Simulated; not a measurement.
Input:

Si:
```yaml
crystal:
  lattice:
    - [-3.30153, 3.30153, 3.30153]
    - [3.30153, -3.30153, 3.30153]
    - [3.30153, 3.30153, -3.30153]
  atoms:
    - { symbol: Si, position: [0.20430, 0.20430, 0.20430] }
    - { symbol: Si, position: [0.50000, 0.00000, 0.29570] }
    - { symbol: Si, position: [0.29570, 0.50000, 0.00000] }
    - { symbol: Si, position: [0.00000, 0.29570, 0.50000] }
    - { symbol: Si, position: [0.79570, 0.79570, 0.79570] }
    - { symbol: Si, position: [0.50000, 0.00000, 0.70430] }
    - { symbol: Si, position: [0.70430, 0.50000, 0.00000] }
    - { symbol: Si, position: [0.00000, 0.70430, 0.50000] }
```

This is the PBEsol-relaxed structure.

**Question.** All from plane-wave PAW PBEsol, unless another level is named. Estimate the electronic character.

**Answer.** metallic (no gap).

**Question.** What about the density of states at the Fermi level?

**Answer.** 0.09 states/eV per atom (mean over ±0.08 eV).

Space group Ia-3. The workflow started from an entry of the Crystallography Open Database (COD), which files this formula under 3 space groups. It is not the phase usual at ambient conditions (space group No. 227). The PBEsol relaxation kept the symmetry of its start; whether a distortion lowers the energy is not shown.

Potentials: the earlier of the program's two PAW sets. The files were generated under PBE; for other functionals the program regenerates the frozen cores, and for LDA and PBEsol the local potential too.
